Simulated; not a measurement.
PbF2 (fluorite, space group No. 225) at seven volumes, LDA (plane waves, PAW), scaled uniformly. One row is withheld.

| V (Å³/atom) | P (GPa) | gap on the k-mesh (eV) |
|---|---|---|
| 14.883 | ? | ? |
| 15.374 | 6.32 | 4.21 |
| 15.865 | 2.88 | 4.23 |
| 16.355 | 0.00 | 4.25 |
| 16.846 | -2.43 | 4.26 |
| 17.337 | -4.46 | 4.26 |
| 17.827 | -6.17 | 4.26 |

**Question.** Fit the shown pressures and predict the withheld one.

**Answer.** P = (3/2)B₀(x^(7/2) − x^(5/2))[1 + (3/4)(B′ − 4)(x − 1)] with x = (V₀/V)^(2/3). Least squares on the six rows gives V₀ = 16.355 Å³/atom, B₀ = 88.0 GPa, B′ = 4.82. At V = 14.883, x = 1.0649 and P = 10.42 GPa. The run itself gave 10.40 GPa.

**Question.** Do the same for the gap.

**Answer.** A parabola in y = ln(V/V₀) gives E_g = 4.25 + (0.4)y + (-3)y² eV; at y = -0.0943 that is 4.19 eV. The run gave 4.19 eV.

Space group Fm-3m (fluorite). The LDA relaxation kept the symmetry of its start; phonons on a q-mesh show no instability. Scalar-relativistic: spin–orbit coupling is off unless named, which matters more the heavier the elements.

Potentials: the later of the program's two PAW sets.
